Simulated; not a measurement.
Screening note. When a metal or semiconductor film converts to its nitride, the product takes more or less room than the layer it consumed. Under 1 the scale is porous; far over 2 it tends to buckle or spall.

The yardstick is β-Si3N4. A film 10 nm thick converts fully, free to grow only along its normal.

Levels of theory (unnamed code with an older set of its potentials): volume per atom: PBE, relaxed cell; the element's atomic volume: PBE, the element in its room-temperature structure; ΔH_f: PBE, 0 K, against the elements in the same set-up, no fitted corrections.

Spin–orbit coupling is left out unless named. ΔH_f counts from the lowest computed solid of each element, oxygen or nitrogen as a molecular crystal: Al (Fm-3m), Ga (Cmce), Hf (P6_3/mmc), N (Pa-3), Si (Fd-3m), Zr (P6_3/mmc).

Working rules: volume per host atom = V × atoms per host atom; ratio = product volume per host atom/element's volume; thickness = start × ratio.

```tsv
crystal	V (Å³/atom)	atoms per host atom	V of the element (Å³/atom)	ΔH_f (eV/atom)	product volume per host atom (Å³)	Pilling–Bedworth ratio	final thickness (nm)
β-Si3N4, reference	10.63	2.333	20.46	−1.051	24.800	1.212	12.1
HfN (rock salt)	11.76	2.000	22.53	−1.646	23.520	1.044	10.4
AlN (wurtzite)	10.64	2.000	16.48	−1.361	21.280	2.195	22.0
GaN (wurtzite)	11.76	2.000	20.32	−0.434	23.520	1.157	11.6
ZrN (rock salt)	12.13	2.000	23.39	−1.721	24.260	1.037	10.4
```

Question: A slip was made in one value of «Pilling–Bedworth ratio» and carried on. Locate it and redo the row.

Answer: The row of AlN shows 2.195. From its own inputs, Pilling–Bedworth ratio: 21.280/16.48 = 1.291. Carried on: final thickness: 10 × 1.291 = 12.9 nm. The other rows agree with the rules.

With the correction: Ranking by Pilling–Bedworth ratio, lowest first: ZrN (1.037 ± 0.066) ≈ HfN (1.044 ± 0.067), GaN (1.157 ± 0.074) ≈ β-Si3N4 (1.212 ± 0.078) ≈ AlN (1.291 ± 0.083). The ± follows from allowances picked for this note (volume per atom 4 %, element's atomic volume 4 %, 3 % for the model), carried to first order and added in quadrature; ≈ joins neighbours closer than their two ± added in quadrature.

Grown layers are often amorphous and less dense than these crystals (thermal SiO2 exceeds the quartz figure). Phases over 50 meV/atom above the lowest one at hand were not drawn (by r²SCAN where it compared them, else by the largest value; a layered or molecular lowest phase counts only with a dispersion term); other phases could lie lower still. The rows are a sample and no shortlist: familiar crystals first, some related and some not, whatever their agreement with measurement; tables with many equal figures were not kept. Limits of the draw: ΔH_f under −0.1 eV/atom, no layered crystals; for ΔH_f, runs without a dispersion term, no Mn, and elements whose lowest cell is their usual one. As a rule kept out of such tables: 4f compounds, open-shell compounds run without a Hubbard term, cells found unstable in the tests at hand, cells close to a higher symmetry, and runs set to a pressure or over 12 % in volume from the crystal's fullest run.
